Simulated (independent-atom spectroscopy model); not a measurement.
## X-ray reflectivity of WO₃ / Pd / WS₂ / GaN

Simulated: specular X-ray reflectivity by Parratt recursion with Névot-Croce roughness and Henke factors; no beam divergence or background; θ is the grazing angle of incidence, not 2θ. Photon energy 8047.8 eV; layers from the top.

```
layer  density (g/cm³)  thickness (nm)  roughness of its top (nm)
  WO₃             7.12              51                       0.67
   Pd            11.26            8.01                       0.66
  WS₂             7.17            2.72                       0.91
  GaN             6.15       substrate                       0.62
```

| θ (°) | log₁₀ R |
| --- | --- |
| 0.07 | -0.01 |
| 0.09 | -0.02 |
| 0.11 | -0.02 |
| 0.13 | -0.02 |
| 0.15 | -0.03 |
| 0.17 | -0.03 |
| 0.19 | -0.04 |
| 0.21 | -0.04 |
| 0.23 | -0.05 |
| 0.25 | -0.06 |
| 0.27 | -0.07 |
| 0.29 | -0.08 |
| 0.31 | -0.11 |
| 0.33 | -0.16 |
| 0.35 | -0.37 |
| 0.37 | -0.62 |
| 0.39 | -0.74 |
| 0.41 | -1.06 |
| 0.43 | -1.00 |
| 0.45 | -0.91 |
| 0.47 | -2.41 |
| 0.49 | -0.97 |
| 0.51 | -1.38 |
| 0.53 | -2.02 |
| 0.55 | -1.27 |
| 0.57 | -1.71 |
| 0.59 | -2.72 |
| 0.61 | -1.71 |
| 0.63 | -1.93 |
| 0.65 | -2.80 |
| 0.67 | -2.37 |
| 0.69 | -2.26 |
| 0.71 | -2.37 |
| 0.73 | -2.65 |
| 0.75 | -3.00 |
| 0.77 | -2.47 |
| 0.79 | -2.38 |
| 0.81 | -3.02 |
| 0.83 | -3.19 |
| 0.85 | -2.46 |
| 0.87 | -2.56 |
| 0.89 | -3.73 |
| 0.91 | -3.04 |
| 0.93 | -2.59 |
| 0.95 | -2.85 |
| 0.97 | -4.85 |
| 0.99 | -3.11 |
| 1.01 | -2.84 |
| 1.03 | -3.20 |
| 1.05 | -4.78 |
| 1.07 | -3.35 |
| 1.09 | -3.16 |
| 1.11 | -3.51 |
| 1.13 | -4.32 |
| 1.15 | -3.71 |
| 1.17 | -3.51 |
| 1.19 | -3.67 |
| 1.21 | -4.11 |
| 1.23 | -4.22 |
| 1.25 | -3.82 |

The reflectivity stays below one half from 0.35° on. Away from its ends the grid shows 12 minima deeper than 0.02 in log₁₀ R, and log₁₀ R is -3.8 at 1.25°. Above the critical angle this step would barely resolve the fastest fringes.
